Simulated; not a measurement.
BeS (zinc blende, space group No. 216) at seven volumes, DFT-r²SCAN with PAW potentials, scaled uniformly. One row is withheld.

| V (Å³/atom) | P (GPa) | gap on the k-mesh (eV) |
|---|---|---|
| 13.127 | ? | ? |
| 13.560 | 6.77 | 3.44 |
| 13.992 | 3.14 | 3.52 |
| 14.425 | 0.00 | 3.59 |
| 14.858 | -2.73 | 3.65 |
| 15.291 | -5.09 | 3.71 |
| 15.723 | -7.14 | 3.76 |

Task: Fit the shown pressures and predict the withheld one.

Result: P = (3/2)B₀(x^(7/2) − x^(5/2))[1 + (3/4)(B′ − 4)(x − 1)] with x = (V₀/V)^(2/3). Least squares on the six rows gives V₀ = 14.425 Å³/atom, B₀ = 97.5 GPa, B′ = 3.77. At V = 13.127, x = 1.0649 and P = 10.98 GPa. The run itself gave 10.97 GPa.

Task: Do the same for the gap.

Result: A parabola in y = ln(V/V₀) gives E_g = 3.59 + (2.2)y + (-3)y² eV; at y = -0.0943 that is 3.35 eV. The run gave 3.36 eV.

Space group F-43m (zinc blende). The r²SCAN relaxation started from a rhombohedral α-GeTe-type cell and ended in zinc blende, with the volume growing by 28 %.

Potentials: the later of the program's two PAW sets.
